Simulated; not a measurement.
**LaTl: strain and displacement**

```
CELL_PARAMETERS angstrom
3.97238 0.00000 0.00000
0.00000 3.97238 0.00000
0.00000 0.00000 3.97238
ATOMIC_POSITIONS crystal
La 0.00000 0.00000 0.00000
Tl 0.50000 0.50000 0.50000
```

Atom numbers follow the list: La1, Tl2.

The cell is the one relaxed in the Materials Project (mp-11488), not relaxed further here; entries there can be hypothetical.

No spin–orbit coupling, which matters for the heavy atoms here.

All numbers below come from DFT, LDA, all-electron LAPW, scalar-relativistic.

Sampling and basis: a Γ-centred 9×9×9 k mesh, Fermi–Dirac smearing of 0.08 eV, basis error target 1 meV/atom, no spin polarisation.

The unchanged cell is at -3.60 GPa.

In a metal, stresses and small energies carry noise from the k mesh.

x, y and z are the Cartesian axes of the cell as listed; fractional coordinates follow a strain, and an engineering shear is twice the off-diagonal strain component.

One change gave: energy change +1 meV/atom; stress change (xx, yy, zz, yz, xz, xy) 0.03, 0.03, 0.03, -0.30, -0.30, -0.30 GPa, compression positive. Which change was it?
A. z strained by +2 % at fixed volume
B. equal xy, yz and zx engineering shear strains of +1.5 %
C. atom 2 (Tl) moved by (0.0000, 0.0000, 0.2000) Å

B. For z strained by +2 % at fixed volume: energy change under 1 meV/atom; stress change (xx, yy, zz, yz, xz, xy) 0.09, 0.09, -0.20, 0.00, 0.00, 0.00 GPa, compression positive. For atom 2 (Tl) moved by (0.0000, 0.0000, 0.2000) Å: energy change +14 meV/atom; stress change (xx, yy, zz, yz, xz, xy) 0.40, 0.40, 0.33, 0.00, 0.00, 0.00 GPa, compression positive; change of the force on Tl2 (0.000, 0.000, -0.291) eV/Å.

What force constant does this one finite step give for Tl2 along its displacement (all its periodic images move with it)?

k = −ΔF·u/|u|² = 1.46 eV/Å², so the force pulls the atom back.

Cost: 4 timed runs behind this (inputs of 2 atoms) took 26 to 51 s of wall time each, on one thread (processor not recorded). The program was a development build.
